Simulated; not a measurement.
WC-type RaS

Method: PBEsol, scalar-relativistic; no spin polarisation; PAW, 600 eV, 6×6×6 k-mesh, Gaussian smearing of 0.05 eV; PAW files: the program's generated set soft_2.

```
Ra S
1.0
     4.41359    0.00000    0.00000
    -2.20679    3.82228    0.00000
     0.00000    0.00000    4.02665
Ra S
1 1
Direct
  0.00000 0.00000 0.00000
  0.66667 0.33333 0.50000
```

This is a trial structure: the heavier alkaline earths' oxides and chalcogenides take the rock-salt structure.

Cell and atoms are those of this level's equilibrium.

Elastic constants come from the stress of slightly strained cells with relaxed atoms, in GPa, Voigt order xx, yy, zz, yz, xz, xy in the Cartesian frame of the vectors above.

(1) Give the elastic tensor.

Answer:

(1) 
```
 59  34  19   0   0   0
 34  59  19   0   0   0
 19  19 101   0   0   0
  0   0   0  16   0   0
  0   0   0   0  16   0
  0   0   0   0   0  13
```

Is the crystal mechanically stable, and what are its polycrystalline moduli?

Stable against homogeneous strain: the smallest eigenvalue of the tensor is 12.8 GPa. Hill averages: K = 40 GPa, G = 17.7 GPa, E = 46 GPa, ν = 0.31.

The equation of state, an independent route, gives B0 = 40 GPa; its match is the Reuss value, 40 GPa, which holds for uniform pressure.

It ran for 30 s on 4 threads of Arm Neoverse V2, on a shared host, peak memory 0.55 GiB.

No spin–orbit coupling, a notable omission for heavy elements.
